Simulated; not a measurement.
Li3BrO:
```cif
data_BrLi3O
_chemical_formula_sum 'Li3 Br1 O1'
_space_group_name_H-M_alt 'P 1'
_space_group_IT_number 1
_cell_length_a 3.98695
_cell_length_b 3.98695
_cell_length_c 3.98695
_cell_angle_alpha 90.000
_cell_angle_beta 90.000
_cell_angle_gamma 90.000
loop_
_space_group_symop_operation_xyz
  'x, y, z'
loop_
_atom_site_label
_atom_site_type_symbol
_atom_site_fract_x
_atom_site_fract_y
_atom_site_fract_z
_atom_site_occupancy
Li1 Li 0.50000 0.00000 0.00000 1
Li2 Li 0.00000 0.50000 0.00000 1
Li3 Li 0.00000 0.00000 0.50000 1
Br1 Br 0.50000 0.50000 0.50000 1
O1 O 0.00000 0.00000 0.00000 1
```

Relaxed with PBE.

Task: Which orbitals make up the states near the band edges in plane-wave PAW PBE?

Result: Top 1 eV of the valence band: O 2p 82 %, Br 4p 12 %. Bottom 1 eV of the conduction band: Li 2s 31 %, Br 4s 8 %, outside the projected shells 49 %. Projections are on Löwdin-orthogonalised atomic valence shells; empty p or d shells of many metals are not among them.

Task: Tabulate the density of states.

Result: States/eV per cell of 5 atoms, in 0.25 eV bins, energy from the valence-band maximum.

| E (eV) | total | Br 4p | O 2p | Li 2s |
|---|---|---|---|---|
| -7.86 | 0.00 | 0.00 | 0.00 | 0.00 |
| -7.61 | 0.00 | 0.00 | 0.00 | 0.00 |
| -7.36 | 0.00 | 0.00 | 0.00 | 0.00 |
| -7.11 | 0.00 | 0.00 | 0.00 | 0.00 |
| -6.86 | 0.00 | 0.00 | 0.00 | 0.00 |
| -6.61 | 0.00 | 0.00 | 0.00 | 0.00 |
| -6.36 | 0.00 | 0.00 | 0.00 | 0.00 |
| -6.11 | 0.00 | 0.00 | 0.00 | 0.00 |
| -5.86 | 0.00 | 0.00 | 0.00 | 0.00 |
| -5.61 | 0.00 | 0.00 | 0.00 | 0.00 |
| -5.36 | 0.00 | 0.00 | 0.00 | 0.00 |
| -5.11 | 0.00 | 0.00 | 0.00 | 0.00 |
| -4.86 | 0.00 | 0.00 | 0.00 | 0.00 |
| -4.61 | 0.00 | 0.00 | 0.00 | 0.00 |
| -4.36 | 0.00 | 0.00 | 0.00 | 0.00 |
| -4.11 | 0.12 | 0.09 | 0.01 | 0.02 |
| -3.86 | 4.30 | 3.38 | 0.34 | 0.48 |
| -3.61 | 4.52 | 3.65 | 0.32 | 0.43 |
| -3.36 | 2.88 | 2.33 | 0.25 | 0.22 |
| -3.11 | 2.39 | 1.99 | 0.20 | 0.14 |
| -2.86 | 2.94 | 2.46 | 0.28 | 0.12 |
| -2.61 | 3.11 | 2.67 | 0.27 | 0.08 |
| -2.36 | 2.39 | 2.16 | 0.16 | 0.03 |
| -2.11 | 1.27 | 1.21 | 0.03 | 0.01 |
| -1.86 | 0.09 | 0.08 | 0.00 | 0.00 |
| -1.61 | 0.00 | 0.00 | 0.00 | 0.00 |
| -1.36 | 0.00 | 0.00 | 0.00 | 0.00 |
| -1.11 | 3.41 | 0.07 | 3.03 | 0.12 |
| -0.86 | 7.02 | 0.40 | 6.08 | 0.28 |
| -0.61 | 4.71 | 0.61 | 3.80 | 0.17 |
| -0.36 | 7.07 | 1.11 | 5.58 | 0.22 |
| -0.11 | 1.79 | 0.29 | 1.43 | 0.06 |
| 0.14 | 0.00 | 0.00 | 0.00 | 0.00 |
| 0.39 | 0.00 | 0.00 | 0.00 | 0.00 |
| 0.64 | 0.00 | 0.00 | 0.00 | 0.00 |
| 0.89 | 0.00 | 0.00 | 0.00 | 0.00 |
| 1.14 | 0.00 | 0.00 | 0.00 | 0.00 |
| 1.39 | 0.00 | 0.00 | 0.00 | 0.00 |
| 1.64 | 0.00 | 0.00 | 0.00 | 0.00 |
| 1.89 | 0.00 | 0.00 | 0.00 | 0.00 |
| 2.14 | 0.00 | 0.00 | 0.00 | 0.00 |
| 2.39 | 0.00 | 0.00 | 0.00 | 0.00 |
| 2.64 | 0.00 | 0.00 | 0.00 | 0.00 |
| 2.89 | 0.00 | 0.00 | 0.00 | 0.00 |
| 3.14 | 0.00 | 0.00 | 0.00 | 0.00 |
| 3.39 | 0.00 | 0.00 | 0.00 | 0.00 |
| 3.64 | 0.00 | 0.00 | 0.00 | 0.00 |
| 3.89 | 0.00 | 0.00 | 0.00 | 0.00 |
| 4.14 | 0.00 | 0.00 | 0.00 | 0.00 |
| 4.39 | 0.01 | 0.00 | 0.00 | 0.00 |
| 4.64 | 0.26 | 0.00 | 0.01 | 0.06 |
| 4.89 | 0.58 | 0.01 | 0.02 | 0.16 |
| 5.14 | 1.02 | 0.02 | 0.05 | 0.33 |
| 5.39 | 1.60 | 0.05 | 0.09 | 0.58 |
| 5.64 | 1.64 | 0.04 | 0.11 | 0.56 |
| 5.89 | 1.29 | 0.03 | 0.06 | 0.40 |
| 6.14 | 1.92 | 0.03 | 0.05 | 0.80 |
| 6.39 | 2.21 | 0.04 | 0.03 | 0.97 |
| 6.64 | 2.78 | 0.07 | 0.04 | 1.02 |
| 6.89 | 2.05 | 0.06 | 0.03 | 0.72 |
| 7.14 | 1.20 | 0.03 | 0.02 | 0.43 |
| 7.39 | 3.07 | 0.04 | 0.05 | 0.47 |
| 7.64 | 4.01 | 0.05 | 0.09 | 0.74 |
| 7.89 | 3.25 | 0.06 | 0.11 | 0.99 |
| 8.14 | 3.28 | 0.05 | 0.12 | 1.02 |
| 8.39 | 1.34 | 0.02 | 0.05 | 0.33 |
| 8.64 | 2.77 | 0.06 | 0.10 | 0.88 |
| 8.89 | 2.66 | 0.07 | 0.08 | 0.76 |
| 9.14 | 2.32 | 0.09 | 0.06 | 0.71 |

Space group Pm-3m (anti-perovskite). The workflow started from a Materials Project entry (that database holds measured and hypothetical structures alike); the Crystallography Open Database files this formula in space group No. 221, but the cells were not matched. Its standing as an ambient phase is unchecked. Symmetry was held in the PBE relaxation; whether a distortion lowers the energy is not shown. Spin–orbit coupling is left out wherever it is not named.

Potentials: the later of the program's two PAW sets.
